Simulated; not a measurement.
**ThRuC2 (CeNiC2-type structure)**

The computed numbers are results of PBE, scalar-relativistic (no spin polarisation) in a plane-wave PAW code at 420 eV, 10×10×10 k-mesh, Gaussian smearing of 0.05 eV. The datasets are the program's generated set soft_2.

```
Th Ru C
1.0
     3.71354    0.00000    0.00000
     0.00000    2.34189    3.34004
     0.00000   -2.34189    3.34004
Th Ru C
1 1 2
Direct
  0.00000 0.01003 0.01003
  0.50000 0.39359 0.39359
  0.50000 0.55181 0.84738
  0.50000 0.84738 0.55181
```

This is a trial structure made by placing the elements on a prototype's sites, so it needn't be the stable form.

Cell and atoms are those of this level's equilibrium.

The cell has space group Amm2 (read at 0.01 Å). In it the stress is -0.14, -0.17, -0.10, 0.00, 0.00, 0.00 GPa and the largest force component 0.002 eV/Å. Each change below starts from this cell, without further relaxation. Stress is in GPa, positive in compression, in the order xx, yy, zz, yz, xz, xy; energies are counted from the cell above and are free energies with the smearing's entropy, which match forces and stress in a metal.

Question: What happens when atom 4 (C) is moved by 0.02 Å along z?

Answer: The energy changes by 2.2 meV per cell, and the force on it along the shift is -0.216 eV/Å (−F/u = 10.82 eV/Å²). Stress: -0.10, -0.08, -0.33, -0.03, 0.00, 0.00.
```
atom  Fx (eV/Å)      Fy      Fz
 Th1      0.000  -0.020   0.031
 Ru2      0.000   0.039   0.136
  C3      0.000   0.049   0.049
  C4      0.000  -0.067  -0.216
```
In a harmonic crystal the energy would rise by −½F·u = ½ × 10.82 × 0.02² eV = 2.2 meV, which matches.

Question: One atom was moved along a Cartesian axis, and these forces appeared. Which atom, and about how far?
| atom | Fx (eV/Å) | Fy | Fz |
| --- | --- | --- | --- |
| Th1 | 0.000 | 0.206 | 0.361 |
| Ru2 | 0.000 | -0.417 | 1.050 |
| C3 | 0.000 | 1.044 | -1.915 |
| C4 | 0.000 | -0.833 | 0.504 |

Answer: Atom 3 (C) is moved by 0.20 Å along z; the energy changes by 200.9 meV per cell.

Question: A single strain component, atoms carried along, gave the stress -0.04, 0.00, 0.11, -3.42, 0.00, 0.00. Which component, and about how large?

Answer: An engineering strain of 3 % in yz; the energy changes by 18.5 meV per cell.

Question: What stress follows from an engineering strain of -1 % in xy, atoms carried along?

Answer: -0.13, -0.16, -0.09, 0.00, 0.00, 0.67 GPa; the energy changes by 1.2 meV per cell.
```
atom  Fx (eV/Å)      Fy      Fz
 Th1      0.000   0.000  -0.001
 Ru2      0.000   0.000  -0.003
  C3      0.013   0.003   0.002
  C4     -0.013  -0.003   0.002
```
The change of the stress over the strain gives a clamped-atom stiffness of about 67 GPa for this component.
In a harmonic crystal the energy would rise by V(½Cε² − σ₀ε), with σ₀ the stress of the unstrained cell, = 1.2 meV, which matches.

Question: All atoms and the cell are disturbed at random:
```xyz
4
Lattice="3.7063 -0.0137 -0.0355 -0.0406 2.2959 3.3176 -0.0232 -2.3386 3.3476" Properties=species:S:1:pos:R:3 pbc="T T T"
Th    0.0620    0.0018    0.1099
Ru    1.8300   -0.0304    2.5640
C     1.7464   -0.7640    4.5717
C     1.8060    0.6950    4.7172
```
Give the energy change, the stress and the forces.

Answer: 318.1 meV per cell; stress 4.32, 1.00, 3.16, 1.95, 1.97, 0.84 GPa.
| atom | Fx (eV/Å) | Fy | Fz |
| --- | --- | --- | --- |
| Th1 | -0.660 | -0.237 | -0.546 |
| Ru2 | 0.005 | 0.769 | 1.438 |
| C3 | 0.689 | 2.533 | 0.792 |
| C4 | -0.034 | -3.065 | -1.685 |

Question: All atoms and the cell are disturbed at random:
```
CELL_PARAMETERS angstrom
3.68599 0.02167 -0.00300
0.01097 2.29101 3.30973
-0.01636 -2.34876 3.35022
ATOMIC_POSITIONS crystal
Th 0.98039 0.04843 0.01555
Ru 0.47333 0.37831 0.37920
C 0.50184 0.53377 0.86350
C 0.54444 0.84229 0.54455
```
Give the energy change, the stress and the forces.

Answer: 585.6 meV per cell; stress 8.23, 1.91, 5.19, 1.11, -2.37, -1.32 GPa.
```tsv
atom	Fx (eV/Å)	Fy	Fz
Th1	0.657	-0.733	-1.317
Ru2	0.840	-0.184	2.157
C3	-0.049	3.754	-0.557
C4	-1.449	-2.837	-0.283
```

These numbers lack spin–orbit coupling.

Cost: 7 timed runs behind this (PBE single point; inputs of 4 atoms) needed 9.6 to 37 s of wall time each (median 11 s), on 2 threads (processor not recorded). The program was a development build.
